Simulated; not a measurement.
# Relaxation: GaTeBr

The input file (plane waves):

```yaml
crystal:
  lattice:
    - [6.21314166, 0.11789075, -0.0064819]
    - [0.29142241, 15.13475831, -0.35768355]
    - [-0.00452148, -0.10093089, 4.29630336]
  atoms:
    - { symbol: Ga, position: [0.008074, 0.323517, 0.01975] }
    - { symbol: Ga, position: [0.989282, 0.681491, 0.982974] }
    - { symbol: Ga, position: [0.541738, 0.183778, 0.542613] }
    - { symbol: Ga, position: [0.471687, 0.807295, 0.585013] }
    - { symbol: Br, position: [0.257524, 0.429427, 0.977725] }
    - { symbol: Br, position: [0.719149, 0.569837, 0.068111] }
    - { symbol: Br, position: [0.803311, 0.069884, 0.519496] }
    - { symbol: Br, position: [0.208103, 0.944234, 0.52773] }
    - { symbol: Te, position: [0.296314, 0.168901, 0.998542] }
    - { symbol: Te, position: [0.786887, 0.851518, 0.955143] }
    - { symbol: Te, position: [0.721203, 0.345487, 0.567709] }
    - { symbol: Te, position: [0.258818, 0.67707, 0.484577] }
kpoints:
  mp_grid: { grid: [3, 2, 4], shift: [0.5, 0.0, 0.0] }
magnetization:
  spin_polarized: false
scf:
  occupations: { method: gaussian, width: 0.0739 }
  lower_state_search: "off"
hamiltonian:
  pseudopotentials: { kind: paw }
  xc: r2scan
basis:
  ecutwfc: 500
  fft_grid_basis: typed
relax:
  max_steps: 40
  cell: { p_target: 0.0 }
  f_tol: 0.03
output:
  forces: true
  stress: true
  eigenvalues: true
  bader: false
  populations: true
  elf: true
  write_potential: true
  volumetric_format: npy
  dos:
    e_range: [-12, 8]
    de: 0.05
    projected: { site_lists: { Br: [Br], Ga: [Ga], Te: [Te] } }
    method: { smearing: { sigma: 0.1, scheme: gaussian } }
  write_density: true
checkpoint:
  read: saved_state
```

Run with:

```bash
dft run input.yaml --threads 2 --pin off --max-ram 3584MiB --backend cpu --events-out ev --progress --plain --runs-dir out
```

Origin of the cell: a known structure type with other elements, at an estimated volume, so it need not be a known compound.

The saved state is a converged single point of the same cell.

Steps («new basis» is an SCF on plane waves selected anew at the same cell):

```
step  ΔF (meV/atom)  max force component (eV/Å)  P (GPa)  volume (Å³)  SCF iterations   step was
   1            0.0                       2.910    -1.63       403.63               6   accepted
   2         -129.3                       0.972    -1.06       392.64               8   accepted
   3         -175.0                       0.506    -0.55       387.12               8   accepted
   4         -187.0                       0.048     0.20       384.81               7   accepted
   5         -187.5                       0.023     0.02       388.52               7   accepted
   6         -187.6                       0.005     0.00       391.13               8   accepted
   7         -187.6                       0.005     0.00       391.13               6  new basis
```

Step 1, with forces in eV/Å:

```xyz
12
Lattice="6.213 0.118 -0.006 0.291 15.135 -0.358 -0.005 -0.101 4.296" Properties=species:S:1:pos:R:3:forces:R:3 pbc="T T T" step=1
Ga    0.144    4.895   -0.031   -0.418   -0.867    0.484
Ga    6.341   10.332    3.973   -0.999    0.762    0.114
Ga    3.417    2.791    2.262    0.481    0.643   -0.978
Ga    3.163   12.215    2.222    0.591    2.910   -0.214
Br    1.721    6.431    4.045    0.208    0.648    0.143
Br    4.634    8.702    0.084    1.066    0.853   -0.316
Br    5.009    1.100    2.202   -0.377    0.354   -0.064
Br    1.566   14.262    1.928    1.405   -1.370    0.010
Te    1.886    2.490    4.228   -1.145    0.060    1.207
Te    5.133   12.884    3.794   -0.854   -1.332    0.560
Te    4.579    5.257    2.311    0.906   -0.536   -0.817
Te    1.803   10.229    1.838   -0.864   -2.127   -0.130
```

Step 2, with forces in eV/Å:

```xyz
12
Lattice="6.151 0.114 -0.003 0.279 15.058 -0.307 -0.002 -0.087 4.242" Properties=species:S:1:pos:R:3:forces:R:3 pbc="T T T" step=2
Ga    0.141    4.812    0.023    0.194   -0.402    0.217
Ga    6.221   10.398    3.965    0.003    0.038    0.053
Ga    3.372    2.845    2.200   -0.155    0.307   -0.240
Ga    3.151   12.256    2.172   -0.333    0.725   -0.936
Br    1.688    6.444    4.046    0.040    0.207    0.115
Br    4.670    8.728    0.082    0.393    0.318   -0.217
Br    4.934    1.134    2.165   -0.228    0.106   -0.025
Br    1.641   14.133    1.926    0.808   -0.757    0.036
Te    1.761    2.504    4.266   -0.271   -0.013    0.252
Te    4.967   12.710    3.894   -0.437   -0.157    0.972
Te    4.652    5.180    2.202    0.279   -0.040   -0.340
Te    1.763   10.051    1.850   -0.292   -0.331    0.113
```

Step 3, with forces in eV/Å:

```xyz
12
Lattice="6.126 0.069 0.008 0.164 15.283 -0.178 0.005 -0.055 4.136" Properties=species:S:1:pos:R:3:forces:R:3 pbc="T T T" step=3
Ga    0.218    4.842    0.054    0.128   -0.209    0.100
Ga    6.077   10.595    4.021    0.045   -0.010    0.043
Ga    3.365    2.917    2.149   -0.090    0.185   -0.130
Ga    3.051   12.461    2.058   -0.262    0.296   -0.506
Br    1.708    6.579    4.042   -0.029    0.007    0.083
Br    4.593    8.835    0.130    0.202    0.232   -0.138
Br    4.874    1.149    2.137   -0.156    0.092   -0.015
Br    1.536   14.290    1.965    0.410   -0.396    0.033
Te    1.724    2.537    4.189   -0.113    0.079    0.131
Te    4.708   12.866    4.026   -0.138   -0.111    0.493
Te    4.688    5.224    2.161    0.169   -0.068   -0.177
Te    1.628   10.223    1.943   -0.165   -0.095    0.083
```

Step 4, with forces in eV/Å:

```xyz
12
Lattice="6.000 -0.023 0.004 -0.070 15.536 -0.017 0.003 -0.011 4.128" Properties=species:S:1:pos:R:3:forces:R:3 pbc="T T T" step=4
Ga    0.171    4.864    0.083    0.016   -0.046   -0.005
Ga    5.831   10.781    4.178   -0.038    0.012    0.015
Ga    3.165    3.011    2.143    0.035    0.036   -0.002
Ga    2.827   12.620    2.138    0.005   -0.017   -0.013
Br    1.622    6.678    4.187    0.014   -0.007    0.013
Br    4.372    8.972    0.093   -0.015   -0.007   -0.023
Br    4.614    1.185    2.138    0.032    0.000    0.000
Br    1.373   14.444    2.135   -0.010   -0.016    0.002
Te    1.546    2.591    4.206   -0.034    0.040    0.002
Te    4.456   13.034    4.201   -0.023   -0.011   -0.012
Te    4.554    5.259    2.153   -0.030   -0.024   -0.010
Te    1.442   10.371    2.109    0.048    0.039    0.033
```

Step 5, with forces in eV/Å:

```xyz
12
Lattice="6.016 -0.001 0.000 -0.015 15.587 -0.008 0.000 -0.008 4.143" Properties=species:S:1:pos:R:3:forces:R:3 pbc="T T T" step=5
Ga    0.202    4.875    0.081    0.022   -0.002   -0.001
Ga    5.860   10.841    4.211   -0.016   -0.001    0.003
Ga    3.210    3.046    2.149    0.016    0.002   -0.001
Ga    2.854   12.667    2.144   -0.023    0.004    0.000
Br    1.651    6.693    4.223   -0.003   -0.010    0.002
Br    4.414    9.020    0.072    0.001    0.015   -0.004
Br    4.661    1.220    2.145   -0.001    0.010    0.000
Br    1.402   14.493    2.147    0.002   -0.009    0.000
Te    1.591    2.621    4.219   -0.010    0.008    0.002
Te    4.471   13.087    4.217    0.012   -0.016   -0.002
Te    4.599    5.291    2.153   -0.012   -0.007   -0.002
Te    1.463   10.423    2.139    0.012    0.006    0.003
```

Step 7, with forces in eV/Å:

```xyz
12
Lattice="6.010 0.003 0.000 -0.008 15.710 -0.004 0.000 -0.008 4.143" Properties=species:S:1:pos:R:3:forces:R:3 pbc="T T T" step=7
Ga    0.217    4.912    0.081   -0.001   -0.005    0.000
Ga    5.847   10.931    4.216    0.001    0.005    0.000
Ga    3.223    3.077    2.149   -0.001    0.005    0.000
Ga    2.841   12.765    2.148    0.001   -0.005    0.000
Br    1.658    6.735    4.227    0.002    0.005    0.000
Br    4.406    9.107    0.071   -0.002   -0.005   -0.001
Br    4.665    1.247    2.146    0.002   -0.004    0.000
Br    1.398   14.595    2.152   -0.002    0.004    0.000
Te    1.600    2.656    4.220    0.002    0.003    0.000
Te    4.463   13.178    4.220   -0.003   -0.003    0.000
Te    4.604    5.325    2.153    0.003   -0.002    0.000
Te    1.460   10.517    2.144   -0.002    0.002    0.000
```

```
Free energy lowered by  : 187.6 meV/atom
Volume change           : -3.10 %
Final pressure          : 0.00 GPa
Relaxation steps listed : 7
```

Caveats: no spin-orbit coupling, though heavy elements are present.

It ran for 7.6 min on 2 threads of Intel(R) Xeon(R) Platinum 8375C CPU @ 2.90GHz (Ice Lake), with other jobs on the host, peak memory 1.7 GiB, from a saved density.
